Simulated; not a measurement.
The relaxed structure here is a generated cell of Ir: the first start was made by placing the elements on the sites of a structure type, and the end was not matched to a known phase here, so it may be hypothetical. Known forms of Ir include space group No. 225.

The end point of a relaxation of Ir. Level of theory: PBEsol (plane waves to 420 eV, PAW, scalar-relativistic).

```
CELL_PARAMETERS angstrom
      2.71916     0.00000     0.00000
     -1.35958     2.35486     0.00000
      0.00000     0.00000     4.40801
ATOMIC_POSITIONS crystal
  Ir 0.33333 0.66667 0.75000
  Ir 0.66667 0.33333 0.25000
```

Question: Determine the symmetry and give the standard cell with its independent sites.

Answer: Space group P6₃/mmc (No. 194); a = b = 2.719 Å, c = 4.408 Å, α = β = 90.00°, γ = 120.00°

| atom | site | symmetry | x | y | z |
|---|---|---|---|---|---|
| Ir | 2d | -6m2 | 0.6667 | 0.3333 | 0.2500 |

This is the hcp (Mg type).

Question: Give the shortest distances between elements (the closest pairs, up to four, under 3.6 Å).

Answer: Ir–Ir 2.71 Å.

The volume per atom is 14.11 Å³ and the density is 22.62 g/cm³. The band gap comes out as no gap (metallic). The density of states at the Fermi level comes out as about 1.1 states/eV/atom (0.05 eV Fermi–Dirac broadening, 20×20×11 k-mesh).

No spin polarisation in the result.

The run could not lose the symmetry of its start: the end is stationary, and may be a saddle point rather than a minimum.

It was reached from a disturbed copy of a P6/mmm (No. 191) cell (AFLOW prototype A_hP1_191_a (A_f, as in Sn)), against which it lies -0.56 eV/atom.
